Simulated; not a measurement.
Total density of states per atom from plane-wave PAW PBE, in 0.25 eV bins, energy from the valence-band maximum:

| E (eV) | states/eV/atom |
|---|---|
| -7.85 | 0.10 |
| -7.60 | 0.14 |
| -7.35 | 0.18 |
| -7.10 | 0.23 |
| -6.85 | 0.29 |
| -6.60 | 0.42 |
| -6.35 | 0.69 |
| -6.10 | 0.54 |
| -5.85 | 0.29 |
| -5.60 | 0.20 |
| -5.35 | 0.19 |
| -5.10 | 0.24 |
| -4.85 | 0.26 |
| -4.60 | 0.27 |
| -4.35 | 0.29 |
| -4.10 | 0.31 |
| -3.85 | 0.32 |
| -3.60 | 0.34 |
| -3.35 | 0.37 |
| -3.10 | 0.43 |
| -2.85 | 0.50 |
| -2.60 | 0.49 |
| -2.35 | 0.49 |
| -2.10 | 0.49 |
| -1.85 | 0.49 |
| -1.60 | 0.50 |
| -1.35 | 0.50 |
| -1.10 | 0.52 |
| -0.85 | 0.53 |
| -0.60 | 0.56 |
| -0.35 | 0.61 |
| -0.10 | 0.23 |
| 0.15 | 0.00 |
| 0.40 | 0.00 |
| 0.65 | 0.01 |
| 0.90 | 0.02 |
| 1.15 | 0.03 |
| 1.40 | 0.03 |
| 1.65 | 0.04 |
| 1.90 | 0.05 |
| 2.15 | 0.06 |
| 2.40 | 0.07 |
| 2.65 | 0.09 |
| 2.90 | 0.10 |
| 3.15 | 0.12 |
| 3.40 | 0.13 |
| 3.65 | 0.15 |
| 3.90 | 0.18 |
| 4.15 | 0.21 |
| 4.40 | 0.25 |
| 4.65 | 0.34 |
| 4.90 | 0.50 |
| 5.15 | 0.46 |

**Question.** Which of these materials gives this?
(A) GaN, rock salt
(B) NbN, rock salt
(C) SiSn, rock salt
(D) LiH, rock salt

**Answer.** A, GaN, rock salt. Top 1 eV of the valence band: N 2p 91 %. Bottom 1 eV of the conduction band: Ga 4s 78 %, N 2s 9 %, N 2p 8 %. Projections are on Löwdin-orthogonalised atomic valence shells; empty p or d shells of many metals are not among them.

Space group Fm-3m (rock salt). This is a known high-pressure phase of the composition, computed here at zero pressure and temperature. The cell was relaxed with PBE under the symmetry of its start; whether a distortion lowers the energy is not shown. Scalar-relativistic: spin–orbit coupling is off unless named, which matters more the heavier the elements.

Potentials: the later of the program's two PAW sets.
